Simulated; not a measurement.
Input:

NiTe2:
```
CELL_PARAMETERS angstrom
      3.88512     0.00000     0.00000
     -1.94256     3.36462     0.00000
      0.00000     0.00000     5.35484
ATOMIC_POSITIONS crystal
  Ni 0.00000 0.00000 0.00000
  Te 0.33333 0.66667 0.24479
  Te 0.66667 0.33333 0.75521
```

This is the PBE-relaxed structure.

Question: All from plane-wave PAW PBE, unless another level is named. Give the electronic character.

Answer: metallic (no gap).

Question: Predict the density of states at the Fermi level.

Answer: 0.54 states/eV per atom (mean over ±0.08 eV).

Question: Predict the formation energy from the elements (no fitted shifts).

Answer: -0.22 eV/atom.

Space group P-3m1 (CdI2 type). The first step of the workflow began from a Materials Project structure, measured or hypothetical; the Crystallography Open Database files this formula in space group No. 164, but the cells were not matched. Whether it is the stable phase at ambient conditions was not checked. The PBE relaxation kept the symmetry of its start; its stability against distortions is not shown here. The run is not spin-polarised. A crystal of weakly bound layers computed without a dispersion correction: the cell and the soft elastic constants depend strongly on that. The references are the lowest solids computed at this level, not always the standard phases. Scalar-relativistic: spin–orbit coupling is off unless named, which matters more the heavier the elements.

Potentials: the later of the program's two PAW sets.
